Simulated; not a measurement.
WS2:
```xyz
3
Lattice="3.1539 0.0000 0.0000 -1.5770 2.7314 0.0000 0.0000 0.0000 6.7017" Properties=species:S:1:pos:R:3 pbc="T T T"
W      0.0000     0.0000     0.0000
S      0.0000     1.8209     5.1256
S      0.0000     1.8209     1.5761
```

Relaxed with PBE+D3(BJ).

Q: Give the optical modes at the zone centre with their infrared and Raman activity from DFPT, plane-wave PAW PBE+D3(BJ).

A: Transverse frequencies, without the LO–TO term; a row sums one degenerate level.

| ω (cm⁻¹) | degeneracy | IR ((D/Å)²/amu) | Raman (Å⁴/amu) | activity | symmetry |
|---|---|---|---|---|---|
| 290 | 2 | 0.00 | 5.9 | Raman | E'' |
| 351 | 2 | 0.25 | 310 | IR+Raman | E' |
| 418 | 1 | 0.00 | 290 | Raman | A1' |
| 432 | 1 | 0.03 | 0 | IR | A2'' |

Space group P-6m2. The workflow started from a Materials Project entry (that database holds measured and hypothetical structures alike); the Crystallography Open Database copy checked does not list it. It is not the phase usual at ambient conditions (space group No. 194). The cell keeps a stress of up to 0.3 GPa. Symmetry was held in the PBE+D3(BJ) relaxation. At this level the phase is mechanically unstable. No spin polarisation was allowed. Scalar-relativistic: spin–orbit coupling is off unless named, which matters more the heavier the elements.

Potentials: the later of the program's two PAW sets.
